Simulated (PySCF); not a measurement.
A molecule has these computed properties:

| Property | Result |
|---|---|
| highest occupied level (PBE/def2-TZVP, PySCF; gas phase, geometry PBE0-D3(BJ)/def2-SVP) | -5.57 eV |
| orbital gap (PBE/def2-TZVP, PySCF; gas phase, geometry PBE0-D3(BJ)/def2-SVP) | 5.51 eV |
| mean static polarisability (PBE/def2-TZVP, PySCF; gas phase, geometry PBE0-D3(BJ)/def2-SVP) | 52.0 bohr³ |
| highest occupied level (B3LYP/def2-TZVP, PySCF; gas phase, geometry PBE0-D3(BJ)/def2-SVP) | -6.64 eV |
| dipole moment (PBE/def2-TZVP, PySCF; gas phase, geometry PBE0-D3(BJ)/def2-SVP) | 1.49 D |
| dipole moment (B3LYP/def2-TZVP, PySCF; gas phase, geometry PBE0-D3(BJ)/def2-SVP) | 1.67 D |
| mean static polarisability (B3LYP/def2-TZVP, PySCF; gas phase, geometry PBE0-D3(BJ)/def2-SVP) | 50.7 bohr³ |
| orbital gap (B3LYP/def2-TZVP, PySCF; gas phase, geometry PBE0-D3(BJ)/def2-SVP) | 7.31 eV |

Q: Identify it.
(A) C3H6BNO (SMILES CB(O)CC#N)
(B) C4H6F2 (SMILES CC(C)=C(F)F)
(C) F3OSi (SMILES [O][Si](F)(F)F, multiplicity 2)
(D) C5H4F2O (SMILES C=C=C1CC(F)(F)O1)

A: B, C4H6F2 (SMILES CC(C)=C(F)F). The others differ: C3H6BNO (SMILES CB(O)CC#N) has highest occupied level -7.57 eV (PBE/def2-TZVP, PySCF; gas phase, geometry ωB97X-D3(BJ)/def2-SVP) and orbital gap 6.44 eV (PBE/def2-TZVP, PySCF; gas phase, geometry ωB97X-D3(BJ)/def2-SVP); C5H4F2O (SMILES C=C=C1CC(F)(F)O1) has dipole moment 2.70 D (PBE/def2-TZVP, PySCF; gas phase, geometry B3LYP-D3(BJ)/def2-SVP) and orbital gap 4.08 eV (PBE/def2-TZVP, PySCF; gas phase, geometry B3LYP-D3(BJ)/def2-SVP); F3OSi (SMILES [O][Si](F)(F)F, multiplicity 2) has dipole moment 0.18 D (PBE/def2-TZVP, PySCF; gas phase, geometry B3LYP-D3(BJ)/def2-SVP) and mean static polarisability 26.1 bohr³ (PBE/def2-TZVP, PySCF; gas phase, geometry B3LYP-D3(BJ)/def2-SVP).
